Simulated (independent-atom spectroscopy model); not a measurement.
Calculated with the Sherman equation for a thick sample under monochromatic light: primary fluorescence only, ideal detector. Only a fixed set of main lines is modelled (Kα, Kβ; from Sc Lℓ, Lη, Lα, Lβ1-4,6,15, Lγ1-3; from Gd Mα and Mβ, which are rough), and Siegbahn partners within 80 eV are merged at their weighted mean. Lines under 1 keV or 0.3 % are left out. Conditions: 12 keV photons, incidence 60°, take-off 40° from the surface.

Problem. Which composition gives this spectrum?

```
energy (keV)  relative intensity
       2.503                 2.8
       2.660                 1.0
       2.838               100.0
       2.990                44.1
       3.062                18.7
       3.087                0.84
       3.172                10.4
       3.188                 2.3
       3.329                 2.2
       3.437                0.83
       3.553                 1.7
       3.604                61.5
       3.844                33.6
       3.915                19.0
       3.980                0.54
       4.101                 9.4
       4.349                 4.6
       4.600                 4.1
```

A. SbPd₃
B. SbPd₂
C. SbPd
D. Sb₇Pd₂₀

Solution. B. Assignments: 2.503 Pd Lℓ, 2.660 Pd Lη, 2.838 Pd Lα1,2, 2.990 Pd Lβ1, 3.062 Pd Lβ3,4, 3.087 Pd Lβ6, 3.172 Pd Lβ2,15, 3.188 Sb Lℓ, 3.329 Pd Lγ1, 3.437 Sb Lη, 3.553 Pd Lγ2,3, 3.604 Sb Lα1,2, 3.844 Sb Lβ1, 3.915 Sb Lβ3,4, 3.980 Sb Lβ6, 4.101 Sb Lβ2,15, 4.349 Sb Lγ1, 4.600 Sb Lγ2,3. In a thick sample the intensity ratios also depend on absorption in the matrix, so the composition follows only by matching a full calculation.
